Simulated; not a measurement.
Method: PBE, scalar-relativistic; no spin polarisation; PAW, 600 eV, Γ-centred 10×10×8 mesh, 0.05 eV Gaussian smearing; PAW files: the program's generated set soft_2.

The calculation on XAs, where X is one element, gave:

```yaml
Space_group: P-6m2 (No. 187)
Conventional_cell: a = 4.386 Å, b = 4.386 Å, c = 4.017 Å, α = 90.00°, β = 90.00°, γ = 120.00°
Volume: 33.46 Å³/atom
Band_gap: 0.04 eV (close to the smearing width) (band path included; the mesh alone gives 0.14 eV)
Smallest_direct_gap: 0.04 eV
Bader_charges: X 1.67; As -1.67 e
f_electrons_orthogonalised_atomic_orbitals: X 0.43
Formation_energy_from_the_elements_0_K_uncorrected: -1.24 eV/atom
Bulk_modulus_Birch–Murnaghan: 54 GPa
Pressure_derivative_B0′: 4.0
Shear_modulus_Hill: 19.2 GPa
Young's_modulus: 51 GPa
Poisson's_ratio: 0.34
Elastically_stable: yes
```

Sites: X on 1a, As on 1f.

**Question.** Which element is X?
A. Fr
B. Pa
C. Th
D. Ac

**Answer.** D. X is Ac, so the compound is AcAs.

This is a trial structure made by placing the elements on a prototype's sites, so it needn't be the stable form.

Scalar-relativistic only: spin–orbit splittings of the heavy atoms' levels are missing.

Wall time of the runs with 2 atoms in the input, where recorded: PBE fixed-volume relaxation (7 runs), 24 to 30 s each; PBE single point, 33 s; PBE elastic-constant run, 3.7 min. They ran on 2 threads of Intel Xeon Platinum 8488C (Sapphire Rapids). The times give a sense of scale, and aren't a controlled comparison. The hosts were shared with other jobs. The program was a development build.
